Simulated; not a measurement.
In PBE in a plane-wave PAW code, BaS2 in the monoclinic phase (C2/c; Ba on 4e, S on 8f) relaxes to a = 9.311 Å, b = 4.808 Å, c = 9.093 Å, β = 118.0°. Its formation energy from the elements is -1.46 eV/atom, with no fitted shifts.

The Kohn–Sham gap is 1.55 eV (indirect). Electrons at the band edge weigh 0.21, 0.55, 4.2 mₑ (principal values). The hole mass is 0.72, 2.1, 15 mₑ (principal values).

An equation-of-state fit gives a bulk modulus of 342 kbar.

The workflow started from an entry of the Crystallography Open Database (COD). Its standing as an ambient phase is unchecked. Symmetry was held in the PBE relaxation; whether a distortion lowers the energy is not shown. The references are the lowest solids computed at this level, not always the standard phases. Scalar-relativistic: spin–orbit coupling is off unless named, which matters more the heavier the elements.

Potentials: the later of the program's two PAW sets.
